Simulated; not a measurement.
**Computed properties of GaFe₃**

GaFe$_{3}$:
```
GaFe3
1.0
    3.65567     0.00000     0.00000
    0.00000     3.65567     0.00000
    0.00000     0.00000     3.65567
Ga Fe
1 3
Direct
  0.00000   0.00000   0.00000
  0.00000   0.50000   0.50000
  0.50000   0.00000   0.50000
  0.50000   0.50000   0.00000
```
The run is spin-polarised; directions of the spins, atom by atom: 0 ↑ ↑ ↑.

Space group Pm-3m (No. 221), Cu3Au type; conventional cell a = b = c = 3.656 Å, α = β = γ = 90.00°.

Method: the unnamed program at the PBE level (PAW). The cell and atoms are relaxed at this level. Other levels are named where they apply.

Cell and energy:

```
Quantity                                                      Result
-----------------------------------------------------  -------------
Volume per atom                                             12.21 Å³
Density                                                   8.06 g/cm³
Formation energy from the elements (no fitted shifts)  -0.13 eV/atom
```

Electronic structure:

```
Quantity                                                                     Value
------------------------------------  --------------------------------------------
Electronic character                                             metallic (no gap)
Density of states at the Fermi level  0.37 states/eV per atom (mean over ±0.08 eV)
```

Magnetism:

```
Property                  Result
--------------  ----------------
Magnetic order     ferromagnetic
Net moment      1.75 μB per atom
```

Mechanics:

```
Quantity                                                                      Result
--------------------------------------------  --------------------------------------
Bulk modulus (Birch–Murnaghan fit)                                           170 GPa
Pressure derivative B′                                                           4.0
Mechanical stability                          stable (all eigenvalues of C positive)
Hill bulk and shear moduli                                          166 and 60.2 GPa
Young's modulus                                                              161 GPa
Poisson's ratio                                                                 0.34
Debye temperature from the elastic constants                                   397 K
```

Charges:

```
Item                         Result
-------------  --------------------
Bader charges  Ga -0.03, Fe +0.01 e
```

The workflow started from a Materials Project entry (that database holds measured and hypothetical structures alike); the Crystallography Open Database files this formula in space group No. 221, but the cells were not matched. Its standing as an ambient phase is unchecked. The PBE relaxation kept the symmetry of its start; whether a distortion lowers the energy is not shown. Magnetic state: ferromagnetic, chosen from 4 collinear starts compared on coarse meshes (ties went to the first, and starts can fall back to one state), not a proven ground state. As this level gives no gap, shear constants depend on the k-mesh and smearing (Fermi–Dirac, 0.1 eV here). Point labels and valley counts follow the cell and symmetry of the run, lower than the named group. The references are the lowest solids computed at this level, not always the standard phases. Scalar-relativistic: spin–orbit coupling is off unless named, which matters more the heavier the elements.

Potentials: the later of the program's two PAW sets.
